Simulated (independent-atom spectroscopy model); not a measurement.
Neutron scattering length density of NbP₂

Material: NbP₂, density 5.29 g/cm³ (from a DFT-relaxed cell). Computed from tabulated neutron scattering lengths and cross sections; absorption goes as the wavelength, and magnetic scattering is left out.

Wavelength 1.798 Å.

| Property | Result |
| --- | --- |
| Scattering length density | 3.56 × 10⁻⁶ Å⁻² |
| Critical q | 0.0134 Å⁻¹ |
| Absorption coefficient | 0.0307 cm⁻¹ |
| Incoherent coefficient | 0.000255 cm⁻¹ |
| N × coherent cross section (no crystal structure) | 0.265 cm⁻¹ |
| 1/e length, absorption and incoherent | 323 mm |
| X-ray scattering length density at Cu Kα (rₑNΣf₁, Henke) | 41.5 × 10⁻⁶ Å⁻² |
